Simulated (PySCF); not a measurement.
A molecule has these computed properties:

```
Property                                                                                                Value
-------------------------------------------------------------------------------------------------  ----------
dipole moment (ωB97X/def2-TZVPD, PySCF; gas phase, geometry TPSSh-D3(BJ)/def2-TZVP)                    4.49 D
highest occupied level (r2SCAN/def2-TZVPD, PySCF; gas phase, geometry TPSSh-D3(BJ)/def2-TZVP)        -6.64 eV
dipole moment (r2SCAN/def2-TZVPD, PySCF; gas phase, geometry TPSSh-D3(BJ)/def2-TZVP)                   4.50 D
orbital gap (ωB97X/def2-TZVPD, PySCF; gas phase, geometry TPSSh-D3(BJ)/def2-TZVP)                    10.82 eV
orbital gap (r2SCAN/def2-TZVPD, PySCF; gas phase, geometry TPSSh-D3(BJ)/def2-TZVP)                    5.43 eV
mean static polarisability (r2SCAN/def2-TZVPD, PySCF; gas phase, geometry TPSSh-D3(BJ)/def2-TZVP)  42.4 bohr³
highest occupied level (ωB97X/def2-TZVPD, PySCF; gas phase, geometry TPSSh-D3(BJ)/def2-TZVP)        -10.08 eV
mean static polarisability (ωB97X/def2-TZVPD, PySCF; gas phase, geometry TPSSh-D3(BJ)/def2-TZVP)   41.8 bohr³
```

Identify it.
A. H5AlO (SMILES O.[AlH3])
B. HO2Si+ (SMILES O=[Si]=[OH+])
C. H2BeO (SMILES [BeH][OH])
D. OSc (SMILES [O]=[Sc], multiplicity 2)

A, H5AlO (SMILES O.[AlH3]). The others differ: H2BeO (SMILES [BeH][OH]) has orbital gap 8.01 eV (r2SCAN/def2-TZVPD, PySCF; gas phase, geometry B3LYP-D3(BJ)/def2-TZVPD) and highest occupied level -8.06 eV (r2SCAN/def2-TZVPD, PySCF; gas phase, geometry B3LYP-D3(BJ)/def2-TZVPD); OSc (SMILES [O]=[Sc], multiplicity 2) has mean static polarisability 128 bohr³ (ωB97X/def2-TZVPD, PySCF; gas phase, geometry B3LYP-D3(BJ)/def2-TZVPD) and mean static polarisability 112 bohr³ (r2SCAN/def2-TZVPD, PySCF; gas phase, geometry PBE-D3(BJ)/def2-TZVPD); HO2Si+ (SMILES O=[Si]=[OH+]) has highest occupied level -15.50 eV (r2SCAN/def2-TZVPD, PySCF; gas phase, geometry B3LYP-D3(BJ)/def2-TZVP) and mean static polarisability 25.7 bohr³ (r2SCAN/def2-TZVPD, PySCF; gas phase, geometry B3LYP-D3(BJ)/def2-TZVP).
